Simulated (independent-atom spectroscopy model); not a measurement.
Model calculation of the specular X-ray reflectivity by Parratt recursion with Névot-Croce roughness and Henke factors; no beam divergence or background; θ is the grazing angle of incidence, not 2θ. Photon energy 8047.8 eV (λ = 1.5406 Å).

Q: A film of La lies on SiO₂ (density 2.2 g/cm³, roughness 0.74 nm). What thickness, density and surface roughness give this curve?

| θ (°) | log₁₀ R |
| --- | --- |
| 0.07 | -0.04 |
| 0.09 | -0.05 |
| 0.11 | -0.06 |
| 0.13 | -0.07 |
| 0.15 | -0.08 |
| 0.17 | -0.10 |
| 0.19 | -0.12 |
| 0.21 | -0.14 |
| 0.23 | -0.16 |
| 0.25 | -0.20 |
| 0.27 | -0.24 |
| 0.29 | -0.32 |
| 0.31 | -0.45 |
| 0.33 | -0.66 |
| 0.35 | -0.88 |
| 0.37 | -1.08 |
| 0.39 | -1.19 |
| 0.41 | -1.42 |
| 0.43 | -1.53 |
| 0.45 | -1.55 |
| 0.47 | -1.78 |
| 0.49 | -1.95 |
| 0.51 | -1.87 |
| 0.53 | -1.98 |
| 0.55 | -2.28 |
| 0.57 | -2.29 |
| 0.59 | -2.18 |
| 0.61 | -2.34 |
| 0.63 | -2.68 |
| 0.65 | -2.60 |
| 0.67 | -2.47 |
| 0.69 | -2.64 |
| 0.71 | -3.01 |
| 0.73 | -2.92 |
| 0.75 | -2.75 |
| 0.77 | -2.88 |
| 0.79 | -3.28 |
| 0.81 | -3.27 |
| 0.83 | -3.02 |
| 0.85 | -3.09 |
| 0.87 | -3.48 |
| 0.89 | -3.65 |
| 0.91 | -3.32 |
| 0.93 | -3.29 |
| 0.95 | -3.61 |
| 0.97 | -4.01 |
| 0.99 | -3.66 |
| 1.01 | -3.51 |
| 1.03 | -3.72 |
| 1.05 | -4.24 |
| 1.07 | -4.07 |
| 1.09 | -3.77 |
| 1.11 | -3.85 |
| 1.13 | -4.31 |
| 1.15 | -4.53 |
| 1.17 | -4.09 |
| 1.19 | -4.02 |
| 1.21 | -4.33 |
| 1.23 | -4.92 |
| 1.25 | -4.49 |

A: The curve was made with thickness 48.3 nm, density 5.88 g/cm³ and roughness 0.84 nm. In a fit the fringe spacing fixes the thickness, the fringe contrast, and the critical angle where the film's is the higher one, the density, and the decay at high angle the roughness. Three successive clear minima on this grid, from 1.05° to 1.23°, give λ/(2Δsin θ) ≈ 49 nm without a refraction correction.
